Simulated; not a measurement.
Starting cell, TiPbO₃ (cubic perovskite):

```
TiPbO3
1.0
    7.93289     0.00000     0.00000
    0.00000     3.96644     0.00000
    0.00000     0.00000     3.96644
Pb Ti O
2 2 6
Direct
  0.00000   0.00000   0.00000
  0.50000   0.00000   0.00000
  0.25000   0.50000   0.50000
  0.75000   0.50000   0.50000
  0.00000   0.50000   0.50000
  0.50000   0.50000   0.50000
  0.25000   0.50000   0.00000
  0.75000   0.50000   0.00000
  0.25000   0.00000   0.50000
  0.75000   0.00000   0.50000
```

A phonon eigenvector at X = (0.5, 0.0, 0.0) is frozen into this cell: atom i moves by Q times the vector below, so Q is the largest atomic displacement, in Å. The cell is held. It is one choice among 2 degenerate patterns. (q is in reciprocal vectors of the primitive cell; the cell shown is doubled to hold the pattern.)

```tsv
atom	x	y	z
Ti3	0.000	0.000	1.000
Ti4	0.000	0.000	-1.000
O7	0.000	0.000	-0.661
O8	0.000	0.000	0.661
O9	0.000	0.000	-0.662
O10	0.000	0.000	0.662
```

Atoms not listed stay in place.

Method: PBE (plane waves to 420 eV, PAW, scalar-relativistic). k mesh 4×8×8 (Γ-centred), Fermi-Dirac smearing 0.05 eV. E stands for the smeared free energy. Spin-orbit coupling is left out, though Pb is heavy. This is a high-temperature form of TiPbO3. TiPbO3 is run without spin polarisation. TiPbO3 was relaxed with its symmetry unable to fall. The zero of ΔE is the undisplaced structure.

Q: Predict the ΔE (meV/cell) at Q (Å) = -0.110, -0.092, 0.055, 0.073, 0.092.

A: 
| Q (Å) | ΔE (meV/cell) |
|---|---|
| -0.110 | 46.9 |
| -0.092 | 16.2 |
| 0.055 | -3.2 |
| 0.073 | 1.5 |
| 0.092 | 16.2 |

(For displaced atoms, the force is minus the slope of the energy, and its curvature is a force constant, which sets phonon frequencies.)
